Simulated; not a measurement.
AlGa3N4:
```
CELL_PARAMETERS angstrom
      3.16467     0.00000     0.00000
     -1.58233     2.74068     0.00000
      0.00000     0.00000    10.28331
ATOMIC_POSITIONS crystal
  Ga 0.66667 0.33333 0.00288
  N  0.66667 0.33333 0.19292
  Ga 0.00000 0.00000 0.25549
  N  0.00000 0.00000 0.44560
  Ga 0.66667 0.33333 0.50855
  N  0.66667 0.33333 0.69911
  Al 0.00000 0.00000 0.75487
  N  0.00000 0.00000 0.93926
```

Relaxed with PBEsol. Special points in fractions of this cell's reciprocal vectors: Γ (0.000, 0.000, 0.000); M (0.500, 0.000, 0.000); K (0.333, 0.333, 0.000); A (0.000, 0.000, 0.500); L (0.500, 0.000, 0.500); H (0.333, 0.333, 0.500).

**Question.** List the band energies nearest the valence-band maximum at these points for the unnamed program at the PBEsol level (PAW).

**Answer.** In eV from the valence-band maximum; about four levels below and three above (degenerate sets whole), none deeper than 8.9 eV; points with the same levels are listed once.

```
k                        below           above
-  ---------------------------  --------------
Γ  -0.42 -0.42 -0.11 0.00 0.00  2.29 4.37 4.51
M      -1.96 -1.85 -1.72 -0.99  4.29 4.53 5.07
K      -2.90 -2.75 -1.45 -1.35  4.87 6.38 6.56
A      -0.30 -0.30 -0.05 -0.05  3.24 3.56 4.56
L      -1.76 -1.59 -1.33 -1.23  4.06 4.54 5.11
H      -2.23 -2.14 -2.06 -2.05  5.50 5.82 6.96
```

Space group P3m1. The start of the workflow was typed in or built on a structure type; neither database checked (COD, Materials Project) lists it. Its standing as an ambient phase is unchecked. The PBEsol relaxation kept the symmetry of its start; its stability against distortions is not shown here. Spin–orbit coupling is left out wherever it is not named.

Potentials: the earlier of the program's two PAW sets. The files were generated under PBE; for other functionals the program regenerates the frozen cores, and for LDA and PBEsol the local potential too.
